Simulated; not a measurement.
BiTeI:
```
BiTeI
1.0
    4.30065     0.00000     0.00000
   -2.15033     3.72448     0.00000
    0.00000     0.00000     6.67712
Bi Te I
1 1 1
Direct
  0.00000   0.00000   0.92084
  0.66667   0.33333   0.66660
  0.33333   0.66667   0.23187
```

Relaxed with LDA. Special points in fractions of this cell's reciprocal vectors: Γ (0.000, 0.000, 0.000); M (0.500, 0.000, 0.000); K (0.333, 0.333, 0.000); A (0.000, 0.000, 0.500); L (0.500, 0.000, 0.500); H (0.333, 0.333, 0.500).

### Question
List the band energies nearest the Fermi level at these points for DFT-LDA with spin–orbit coupling with PAW potentials.

### Answer
In eV from the Fermi level; about four levels below and three above (degenerate sets whole), none deeper than 8.9 eV; points with the same levels are listed once.

```json
[
 {"k": "Γ", "below": "-0.89 -0.89 -0.80 -0.80", "above": "0.40 0.40 2.00 2.00"},
 {"k": "M", "below": "-1.29 -1.29 -0.55 -0.55", "above": "0.89 0.89 2.28 2.28"},
 {"k": "K", "below": "-2.65 -2.65 -1.91 -1.89", "above": "2.60 2.80 3.50"},
 {"k": "A", "below": "-0.60 -0.60 -0.27 -0.27", "above": "0.22 0.22 1.55 1.55"},
 {"k": "L", "below": "-1.80 -1.80 -1.21 -1.21", "above": "1.48 1.48 2.18 2.18"},
 {"k": "H", "below": "-1.14 -1.03 -0.67 -0.66", "above": "0.92 1.37 1.82"}
]
```

Space group P3m1. The workflow started from a Materials Project entry (that database holds measured and hypothetical structures alike); the Crystallography Open Database files this formula in space group No. 156, but the cells were not matched. Its standing as an ambient phase is unchecked. Symmetry was held in the LDA relaxation; whether a distortion lowers the energy is not shown. A crystal of weakly bound layers computed without a dispersion correction: the cell and the soft elastic constants depend strongly on that.

Potentials: the later of the program's two PAW sets.
